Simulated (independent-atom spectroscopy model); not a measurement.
Simulated microprobe data: single-scattering Monte Carlo (8000 tracks, Dirac elastic cross sections, Joy-Luo stopping), k-ratios against notional pure-element standards, absorption on the way out, no fluorescence or Coster-Kronig feeding. H to Be give no line.

Q: At 20 keV and take-off angle 52.5° a compound of density 9.605 g/cm³ gives the k-ratios Te Lα 0.359, Pd Lα 0.548. It holds only these elements. What is its simplest formula?

A: The composition follows by iterating the matrix correction: Te₂Pd₃, with mass fractions Te 44.4 %, Pd 55.6 %. The matrix corrections, mass fraction over k-ratio, are Te 1.24, Pd 1.01; the escaping fractions of the generated X-rays are Te 0.74, Pd 0.81.

Run: 0.69 s of CPU time on 1 thread of Intel(R) Xeon(R) Processor @ 2.60GHz (shared host), peak memory 0.87 GiB. The time includes the standards where they had not yet been cached.
